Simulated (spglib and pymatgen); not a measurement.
## TaRh$_{3}$ structure problem

```
CELL_PARAMETERS angstrom
      3.86978     0.00000     0.00000
      0.00000     3.86978     0.00000
      0.00000     0.00000     3.86978
ATOMIC_POSITIONS crystal
  Ta 0.00000 0.00000 0.00000
  Rh 0.00000 0.50000 0.50000
  Rh 0.50000 0.00000 0.50000
  Rh 0.50000 0.50000 0.00000
```

Give the reciprocal lattice vectors (with 2π) and the volume of the Brillouin zone.

rows in 1/Å:
```
1.6237  0.0000  0.0000
0.0000  1.6237  0.0000
0.0000  0.0000  1.6237
```

Zone volume 4.280 Å⁻³.

Reduce the Γ-centred 11×11×11 Monkhorst–Pack mesh by symmetry and time reversal: how many points are left?

56 of 1331.

Coordinates from mp-1020 of the Materials Project (computed, not measured). (spglib and pymatgen; tolerance 0.01 Å.)
